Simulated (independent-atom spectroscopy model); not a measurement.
# NdI₂: calculated X-ray and electron spectroscopy data

Density 6.012 g/cm³ (from a DFT-relaxed cell); formula mass 398 g/mol; mass fractions Nd 36.2 %, I 63.8 %.

**Photoelectron survey.** Simulated without chemical shifts from Dirac-Slater cross sections, dipole angular factors and TPP-2M paths; analyser transmission is flat. The TPP-2M gap parameter is set to 0, which shortens the paths if the solid is an insulator. At this photon energy non-dipole terms are ignored and TPP-2M is extrapolated. Listed are full shells bound by more than 14 eV, with kinetic energy above 150 eV and area above 1 % of the strongest (a doublet is listed only if both partners pass the cuts on binding and kinetic energy, and then whole if its stronger partner passes 1 %); Auger lines and the 2s levels of N, O and F are left out, and shallow levels are bands in real solids.

Conditions: photon energy 2984.3 eV, 45° between source and analyser.

| binding energy (eV) | assignment | relative intensity |
| --- | --- | --- |
| 21.1 | Nd 5p | 4.3 |
| 37.5 | Nd 5s | 1.5 |
| 48.9 | I 4d5/2 | 16.9 |
| 50.6 | I 4d3/2 | 11.9 |
| 120.5 | Nd 4d | 31.1 |
| 123.0 | I 4p | 37.2 |
| 186.0 | I 4s | 11.4 |
| 224.6 | Nd 4p3/2 | 18.8 |
| 243.3 | Nd 4p1/2 | 9.8 |
| 319.2 | Nd 4s | 8.0 |
| 619.3 | I 3d5/2 | 99.5 |
| 630.8 | I 3d3/2 | 69.5 |
| 875.0 | I 3p3/2 | 100.0 |
| 931.0 | I 3p1/2 | 51.6 |
| 980.4 | Nd 3d5/2 | 86.8 |
| 1003.3 | Nd 3d3/2 | 60.8 |
| 1072.0 | I 3s | 36.5 |
| 1297.0 | Nd 3p3/2 | 60.0 |
| 1403.0 | Nd 3p1/2 | 29.1 |
| 1575.0 | Nd 3s | 18.3 |

**Electron mean free paths.** Calculated: TPP-2M for λ, Dirac partial waves of free atoms for elastic scattering, and the effective attenuation length L = λ(1 − 0.738 ω), ω being the single-scattering albedo. The TPP-2M gap parameter is set to 0, which shortens the paths if the solid is an insulator. Both formulas are extrapolated above 2 keV.

TPP-2M valence count per formula unit: 23; free-electron plasmon energy 17.0 eV.

```tsv
energy (eV)	inelastic λ (nm)	elastic (nm)	transport (nm)	albedo	attenuation length (nm)
100	0.522	0.549	1.64	0.242	0.429
233	0.775	0.644	2.06	0.273	0.618
300	0.903	0.693	2.24	0.288	0.712
1200	2.42	1.29	7.33	0.248	1.98
1400	2.73	1.40	8.75	0.238	2.25
2000	3.62	1.68	13.5	0.211	3.05
2850	4.81	2.03	21.5	0.183	4.16
8000	11.3	3.70	92.9	0.109	10.4
```

**X-ray optical constants.** Computed refractive index n = 1 − δ + iβ (Henke tables, independent atoms, no near-edge structure). The attenuation length counts photoabsorption alone, and no critical angle is given where β exceeds 0.3 δ.

```csv
hν (eV),δ,β,attenuation length (μm),critical angle (°)
112,2.935e-02,2.855e-02,0.0309,–
183.3,1.406e-02,2.900e-03,0.186,9.61
392.4,2.609e-03,9.952e-04,0.253,–
1240,4.959e-04,2.887e-04,0.276,–
1740,2.988e-04,1.101e-04,0.515,–
2293.2,1.795e-04,4.346e-05,0.990,1.09
2984.3,1.062e-04,1.760e-05,1.88,0.835
5414.7,3.155e-05,6.596e-06,2.76,0.455
24800,1.664e-06,3.724e-08,107,0.105
```

The total electron density is 1.51 per Å³.
